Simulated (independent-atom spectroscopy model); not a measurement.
X-ray reflectivity of NiO / SiC

Model calculation of the specular X-ray reflectivity by Parratt recursion with Névot-Croce roughness and Henke factors; no beam divergence or background; θ is the grazing angle of incidence, not 2θ. Photon energy 8047.8 eV; layers from the top.

```
layer  density (g/cm³)  thickness (nm)  roughness of its top (nm)
  NiO             5.76            7.38                       0.18
  SiC             3.21       substrate                       0.24
```

```
θ (°)  log₁₀ R
  0.1     0.00
 0.15    -0.01
  0.2    -0.01
 0.25    -0.03
  0.3    -0.34
 0.35    -0.60
  0.4    -0.87
 0.45    -1.16
  0.5    -1.48
 0.55    -1.84
  0.6    -2.25
 0.65    -2.65
  0.7    -2.83
 0.75    -2.78
  0.8    -2.69
 0.85    -2.66
  0.9    -2.68
 0.95    -2.75
    1    -2.87
 1.05    -3.04
  1.1    -3.26
 1.15    -3.52
  1.2    -3.78
 1.25    -3.92
  1.3    -3.87
 1.35    -3.75
  1.4    -3.67
 1.45    -3.63
  1.5    -3.64
 1.55    -3.70
  1.6    -3.80
 1.65    -3.95
  1.7    -4.15
 1.75    -4.38
  1.8    -4.58
 1.85    -4.62
  1.9    -4.53
 1.95    -4.41
    2    -4.33
 2.05    -4.29
  2.1    -4.30
 2.15    -4.36
  2.2    -4.46
 2.25    -4.60
  2.3    -4.78
 2.35    -4.99
  2.4    -5.14
 2.45    -5.15
  2.5    -5.05
 2.55    -4.94
  2.6    -4.86
 2.65    -4.83
  2.7    -4.84
 2.75    -4.89
  2.8    -4.99
 2.85    -5.12
  2.9    -5.30
 2.95    -5.48
    3    -5.60
 3.05    -5.59
```

The reflectivity stays below one half from 0.3° on. Away from its ends the grid shows 4 minima deeper than 0.02 in log₁₀ R, and log₁₀ R is -5.6 at 3.05°.
